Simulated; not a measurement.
An input:

Input:
```yaml
crystal:
  lattice:
    - [3.1950697262, 0.0, 0.0]
    - [-1.5975348631, 2.7670115498, 0.0]
    - [0.0, 0.0, 3.1588664361]
  atoms:
    - { symbol: Ti, position: [0.6666666667, 0.3333333333, 0.0] }
    - { symbol: S, position: [0.0, 0.0, 0.5] }
kpoints:
  mp_grid: { grid: [15, 15, 13] }
  band_path:
    path:
      - [[0.0, 0.0, 0.0], [0.5, 0.0, 0.0], [0.3333333333, 0.3333333333, 0.0], [0.0, 0.0, 0.0], [0.0, 0.0, 0.5], [0.5, 0.0, 0.5], [0.3333333333, 0.3333333333, 0.5], [0.0, 0.0, 0.5]]  # Γ-M-K-Γ-A-L-H-A
      - [[0.5, 0.0, 0.5], [0.5, 0.0, 0.0]]  # L-M
      - [[0.3333333333, 0.3333333333, 0.5], [0.3333333333, 0.3333333333, 0.0]]  # H-K
    npoints: 12
basis: { xc_grid: 2 }
hamiltonian:
  xc: lda
  pseudopotentials: { kind: paw }
scf:
  n_extra_bands: 8
  convergence: { dr2_threshold: 0.0000000001 }
  occupations: { method: gaussian, width: 0.05 }
checkpoint: { write: metal.run }
output:
  forces: true
  stress: true
  eigenvalues: true
  cutoff_correction: 700 eV
  dos:
    e_range: [-15.0, 12.0]
    de: 0.05
    nscf_kmesh: { grid: [22, 22, 20] }
    projected: { site_lists: { cell: [S, Ti] } }
```

Question: How many symmetry operations and irreducible k-points will the run report?

Answer: 12 operations, 189 of 2925 k-points.

Question: With a cutoff of 420 eV, how many plane waves at Γ?

Answer: 551.

It took about 30 core-seconds (a rough figure) on shared server cores.

Space group P-6m2. The workflow started from a Materials Project entry (that database holds measured and hypothetical structures alike); the Crystallography Open Database copy checked does not list it. COD files the formula under space group No. 166, 194, so this cell is another polymorph or a model. Whether it is the stable phase at ambient conditions was not checked. Symmetry was held in the LDA relaxation; of distortions, only those at the zone centre were tested. The run is not spin-polarised.

Potentials: the later of the program's two PAW sets.

The program is a plane-wave DFT code.
